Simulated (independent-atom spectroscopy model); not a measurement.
Calculated thin-foil intensities (RBEB ionisation, xraylib yields and rates) for an ideal detector. Only a fixed set of main lines is modelled (Kα, Kβ; from Sc Lℓ, Lη, Lα, Lβ1-4,6,15, Lγ1-3; from Gd Mα and Mβ, which are rough), and Siegbahn partners within 80 eV are merged at their weighted mean. Lines under 0.5 % are left out. Conditions: 80 keV beam, spectrum up to 20 keV.

**Question.** Which composition gives this spectrum?

| energy (keV) | relative intensity |
| --- | --- |
| 1.120 | 2.7 |
| 1.155 | 1.0 |
| 1.282 | 58.0 |
| 1.317 | 24.5 |
| 1.384 | 3.4 |
| 2.996 | 100.0 |
| 3.147 | 58.2 |
| 10.532 | 37.0 |
| 11.118 | 2.2 |
| 11.724 | 5.4 |
| 12.809 | 3.7 |
| 12.968 | 32.6 |
| 14.970 | 0.55 |
| 15.619 | 7.5 |
| 15.641 | 1.5 |
| 16.202 | 11.0 |
| 16.426 | 1.4 |
| 18.980 | 2.4 |

In this model the signal per atom, relative to the largest, is 0.580 for the peak at 1.282, 1.00 for the peak at 2.996.

A. ThAs₂
B. Th₃As
C. Th₂As
D. ThAs

**Answer.** D. Assignments: 1.120 As Lℓ, 1.155 As Lη, 1.282 As Lα1,2, 1.317 As Lβ1, 1.384 As Lβ3,4, 2.996 Th Mα1,2, 3.147 Th Mβ, 10.532 As Kα1,2, 11.118 Th Lℓ, 11.724 As Kβ1,3, 12.809 Th Lα2, 12.968 Th Lα1, 14.970 Th Lβ6, 15.619 Th Lβ2,15, 15.641 Th Lβ4, 16.202 Th Lβ1, 16.426 Th Lβ3, 18.980 Th Lγ1. Intensity over signal per atom gives As 58.0/0.580 ≈ 100, Th 100.0/1.00 ≈ 100, in the ratio 1 : 1.
